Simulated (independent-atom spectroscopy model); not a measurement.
Li₂ZnBr₄: electron backscattering and penetration

Material: Li₂ZnBr₄, density 3.864 g/cm³ (from a DFT-relaxed cell). Monte Carlo simulation with 6000 electron tracks, free-atom Dirac elastic cross sections and the Joy-Luo stopping power; no straggling, secondaries or channelling.

Beam tilt 30° from the normal.

```tsv
beam (keV)	backscatter coefficient	mean exit energy / beam energy	depth holding 99 % of tracks (nm)	median deposition depth (nm)	radius holding 90 % of exits (nm)
20	0.36	0.72	2400	700	1300
25	0.37	0.72	3400	1000	2000
30	0.37	0.72	4600	1400	2700
```

Run: 2.2 s of CPU time on 1 thread of Intel(R) Xeon(R) Processor @ 2.60GHz (shared host), peak memory 0.87 GiB.
